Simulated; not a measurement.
An input:

Input:
```yaml
crystal:
  lattice:
    - [0.0, 4.9486925491, 4.9486925491]
    - [4.9486925491, 0.0, 4.9486925491]
    - [4.9486925491, 4.9486925491, 0.0]
  atoms:
    - { symbol: Si, position: [0.125, 0.125, 0.125] }
    - { symbol: Si, position: [0.625, 0.125, 0.125] }
    - { symbol: Si, position: [0.125, 0.625, 0.125] }
    - { symbol: Si, position: [0.125, 0.125, 0.625] }
    - { symbol: Si, position: [0.75, 0.75, 0.75] }
    - { symbol: Si, position: [0.5, 0.5, 0.5] }
    - { symbol: P, position: [0.3653124719, 0.3653124719, 0.3653124719] }
    - { symbol: P, position: [0.9040625844, 0.3653124719, 0.3653124719] }
    - { symbol: P, position: [0.3653124719, 0.9040625844, 0.3653124719] }
    - { symbol: P, position: [0.3653124719, 0.3653124719, 0.9040625844] }
    - { symbol: P, position: [0.8846875281, 0.8846875281, 0.8846875281] }
    - { symbol: P, position: [0.3459374156, 0.8846875281, 0.8846875281] }
    - { symbol: P, position: [0.8846875281, 0.3459374156, 0.8846875281] }
    - { symbol: P, position: [0.8846875281, 0.8846875281, 0.3459374156] }
kpoints:
  mp_grid: { grid: [7, 7, 7] }
basis: { xc_grid: 2 }
hamiltonian:
  xc: pbe
  pseudopotentials: { paw: { folder: ./paw }, kind: paw }
scf:
  occupations: { method: gaussian, width: 0.05 }
relax:
  f_tol: 0.01
  max_steps: 60
  cell: { stress_tol: 0.015 }
output: { eigenvalues: true }
```

Problem. How many symmetry operations and irreducible k-points will the run report?

Solution. 48 operations, 20 of 343 k-points.

Problem. With a cutoff of 420 eV, how many plane waves at Γ?

Solution. 4693.

It took about 70 core-seconds (a rough figure) on shared server cores.

Space group Fd-3m. The start of the workflow was typed in or built on a structure type; neither database checked (COD, Materials Project) lists it. Its standing as an ambient phase is unchecked. The cell was relaxed with PBE under the symmetry of its start; its stability against distortions is not shown here.

Potentials: the earlier of the program's two PAW sets.

The program is a plane-wave DFT code.
